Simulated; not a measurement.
TiAl3:
```yaml
crystal:
  lattice:
    - [3.91125, 0.00000, 0.00000]
    - [0.00000, 3.91125, 0.00000]
    - [0.00000, 0.00000, 3.91125]
  atoms:
    - { symbol: Ti, position: [0.00000, 0.00000, 0.00000] }
    - { symbol: Al, position: [0.50000, 0.50000, 0.00000] }
    - { symbol: Al, position: [0.00000, 0.50000, 0.50000] }
    - { symbol: Al, position: [0.50000, 0.00000, 0.50000] }
```

Relaxed with LDA. Special points in fractions of this cell's reciprocal vectors: Γ (0.000, 0.000, 0.000); X (0.000, 0.500, 0.000); M (0.500, 0.500, 0.000); R (0.500, 0.500, 0.500).

Q: List the band energies nearest the Fermi level at these points for DFT-LDA with PAW potentials.

A: In eV from the Fermi level; about four levels below and three above (degenerate sets whole), none deeper than 8.9 eV; points with the same levels are listed once.

```tsv
k	below	above
Γ	-3.20 -3.20 -2.17 -2.17 -2.17	0.13 0.13 0.13
X	-8.12 -2.34 -2.34 -2.29	0.39 0.79 0.79
M	-6.20 -6.20 -5.12 -1.32 -1.32	0.63 0.87 1.10
R	-5.08 -3.51 -3.51 -3.51	0.25 1.20 1.20
```

Space group Pm-3m (Cu3Au type). The workflow started from a Materials Project entry (that database holds measured and hypothetical structures alike); the Crystallography Open Database copy checked does not list it. Whether it is the stable phase at ambient conditions was not checked. The LDA relaxation kept the symmetry of its start; its stability against distortions is not shown here. The run is not spin-polarised.

Potentials: the later of the program's two PAW sets.
